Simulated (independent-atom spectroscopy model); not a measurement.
# Ion backscattering of Li₄Cr₅Fe₃O₁₆

Material: Li₄Cr₅Fe₃O₁₆, density 4.135 g/cm³ (from a DFT-relaxed cell). Calculated for a thin film: kinematic factor at the mean atomic weight, Rutherford cross section in the laboratory frame with L'Ecuyer screening, area = atoms × cross section. Energy loss, isotope splitting and nuclear resonances are left out, resolution is ideal, and atoms about as light as the ion give no peak.

Input settings:

```yaml
task: "rbs"
elements: ["Li", "Cr", "Fe", "O"]
counts: [4, 5, 3, 16]
density: 4.135   # g/cm^3
ion: "He"
ion_energy: 2.0   # MeV
scattering_angle: 160   # deg
```

Conditions: 2 MeV ⁴He ions, scattering angle 160°.

```tsv
energy (keV)	assignment	relative intensity	kinematic factor	cross section (b/sr)
155	Li	0.59	0.0773	0.00575
742	O	31.9	0.3708	0.0780
1483	Cr	100.0	0.7414	0.782
1514	Fe	70.5	0.7569	0.919
```

Question: How do the shares of the listed intensity compare with the atomic fractions?

Answer: Cr: 49.3 % of the intensity, 17.9 % of the atoms; Fe: 34.7 % of the intensity, 10.7 % of the atoms; O: 15.7 % of the intensity, 57.1 % of the atoms; Li: 0.3 % of the intensity, 14.3 % of the atoms. The Rutherford cross section grows roughly as Z².
